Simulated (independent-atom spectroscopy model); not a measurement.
# Cr₅SiB₂: calculated X-ray and electron spectroscopy data

Density 6.33 g/cm³ (from a DFT-relaxed cell); formula mass 310 g/mol; mass fractions Cr 83.9 %, Si 9.1 %, B 7.0 %.

**Photoelectron survey.** Simulated survey. Each area is atoms × Dirac-Hartree-Slater cross section × dipole angular factor (unpolarised light) × TPP-2M mean free path, with flat transmission and tabulated elemental binding energies, so there are no chemical shifts. The TPP-2M gap parameter is set to 0, which shortens the paths if the solid is an insulator. At this photon energy non-dipole terms are ignored and TPP-2M is extrapolated. Listed are full shells bound by more than 14 eV, with kinetic energy above 150 eV and area above 1 % of the strongest (a doublet is listed only if both partners pass the cuts on binding and kinetic energy, and then whole if its stronger partner passes 1 %); Auger lines and the 2s levels of N, O and F are left out, and shallow levels are bands in real solids.

Conditions: photon energy 2984.3 eV, 54.7° between source and analyser.

```
binding energy (eV)  assignment  relative intensity
               42.2       Cr 3p                20.1
               74.1       Cr 3s                16.9
               99.2    Si 2p3/2                 1.2
               99.8    Si 2p1/2                0.64
              149.7       Si 2s                 4.3
              188.0        B 1s                 2.8
              574.1    Cr 2p3/2               100.0
              583.8    Cr 2p1/2                52.2
              696.0       Cr 2s                99.7
             1839.0       Si 1s                36.8
```

**Core-loss edges.** Calculated core-loss signals from Born partial cross sections, each subshell integrated from its own tabulated edge; fine structure, white lines and giant resonances are missing. Listed are K, p, d and f edges from 35 to 3200 eV; where a pair is split by more than 0.35 of the window only the lower edge is given, and overlap of windows is ignored.

Conditions: 200 keV beam, collection semi-angle 50 mrad, window 50 eV.

| edge (eV) | assignment | relative intensity | cross section (b) |
| --- | --- | --- | --- |
| 42 | Cr M2,3 | 100.0 | 55800 |
| 99 | Si L2,3 | 22.4 | 62500 |
| 188 | B K | 6.3 | 8780 |
| 574 | Cr L2,3 | 6.3 | 3500 |
| 1839 | Si K | 0.027 | 74.9 |
